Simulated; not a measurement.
Relaxed SiO₂ (space group Imma):

```
SiO2
1.0
   -2.61521     4.72572     4.44057
    2.61521    -4.72572     4.44057
    2.61521     4.72572    -4.44057
Si O
4 8
Cartesian
  0.00000   0.78349   7.49383
  2.61521   3.94223  -3.05326
  2.61521  -0.78349   3.05326
  0.00000   5.50920   1.38731
  2.61521  -2.36286   3.34417
  0.00000   7.08858   1.09640
  1.30761   5.09603   2.22028
  1.30761  -0.37032   2.22028
  3.92282  -0.37032   2.22028
 -1.30761   5.09603   2.22028
  0.00000   0.00000   0.00000
  0.00000   4.72572   0.00000
```

The atoms are displaced by Q × the pattern below (from a DFPT mode at Γ with a wavenumber of 412 cm⁻¹, largest move 1; Q in Å), at fixed cell.

| atom | x | y | z |
|---|---|---|---|
| Si1 | 0.521 | 0.000 | 0.000 |
| Si2 | 0.521 | 0.000 | 0.000 |
| Si3 | 0.521 | 0.000 | 0.000 |
| Si4 | 0.521 | 0.000 | 0.000 |
| O5 | -0.759 | 0.000 | 0.000 |
| O6 | -0.759 | 0.000 | 0.000 |
| O7 | -0.035 | 0.000 | 0.614 |
| O8 | -0.035 | 0.000 | 0.614 |
| O9 | -0.035 | 0.000 | -0.614 |
| O10 | -0.035 | 0.000 | -0.614 |
| O11 | -1.000 | 0.000 | 0.000 |
| O12 | -1.000 | 0.000 | 0.000 |

Method: LDA (plane waves to 420 eV, PAW, scalar-relativistic). k mesh 6×6×6 (Γ-centred), Fermi-Dirac smearing 0.05 eV. SiO2 was relaxed with its symmetry unable to fall, and it has another mode at Γ that is imaginary, so it is a saddle point at this level. This structure of SiO2 comes from the Materials Project and wasn't matched to a measured cell, so whether it has been observed is unchecked; the measured cells at hand, not all of them of phases that exist at ambient conditions (No. 180 is high-temperature β-quartz), have space group No. 92 or 136 or 152 or 180.

At one point of the scan the forces (eV/Å) are:

```
atom      Fx      Fy      Fz
----  ------  ------  ------
Si1   -0.459   0.002   0.035
Si2   -0.459  -0.002  -0.035
Si3   -0.459  -0.002   0.035
Si4   -0.459   0.002  -0.035
O5     0.381   0.000  -0.011
O6     0.381   0.000   0.011
O7     0.017   0.000  -0.308
O8     0.017   0.000  -0.308
O9     0.017   0.000   0.308
O10    0.017   0.000   0.308
O11    0.504   0.000   0.000
O12    0.504   0.000   0.000
```

Q: Which point is it?
(A) Q = 0.067 Å
(B) Q = 0.017 Å
(C) Q = 0.050 Å
(D) Q = 0.033 Å

A: C, Q = 0.050 Å

(A displaced cell: forces are minus the slopes of the energy, force constants its curvatures, and phonons follow from these.)
